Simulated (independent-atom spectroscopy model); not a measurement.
**X-ray reflectivity of Cu / GaN**

Calculated: specular X-ray reflectivity by Parratt recursion with Névot-Croce roughness and Henke factors; no beam divergence or background; θ is the grazing angle of incidence, not 2θ. Photon energy 17479.3 eV; layers from the top.

```csv
layer,density (g/cm³),thickness (nm),roughness of its top (nm)
Cu,7.7,1.63,0.54
GaN,6.15,substrate,0.15
```

(θ (°), log₁₀ R): (0.100, -0.03), (0.150, -0.11), (0.200, -1.19), (0.250, -1.71), (0.300, -2.07), (0.350, -2.36), (0.400, -2.61), (0.450, -2.83), (0.500, -3.04), (0.550, -3.24), (0.600, -3.44), (0.650, -3.64), (0.700, -3.84), (0.750, -4.05), (0.800, -4.27), (0.850, -4.50), (0.900, -4.74), (0.950, -5.01), (1.000, -5.30), (1.050, -5.63), (1.100, -6.01), (1.150, -6.45), (1.200, -6.88), (1.250, -6.98), (1.300, -6.80), (1.350, -6.65), (1.400, -6.56), (1.450, -6.52), (1.500, -6.51), (1.550, -6.53), (1.600, -6.57), (1.650, -6.62), (1.700, -6.68), (1.750, -6.74), (1.800, -6.81), (1.850, -6.89), (1.900, -6.96), (1.950, -7.04), (2.000, -7.11), (2.050, -7.18), (2.100, -7.24), (2.150, -7.31), (2.200, -7.37), (2.250, -7.43), (2.300, -7.49), (2.350, -7.55), (2.400, -7.61), (2.450, -7.67), (2.500, -7.73), (2.550, -7.79)

The reflectivity stays below one half from 0.2° on. Away from its ends the grid shows 1 minimum deeper than 0.02 in log₁₀ R, and log₁₀ R is -7.8 at 2.55°.
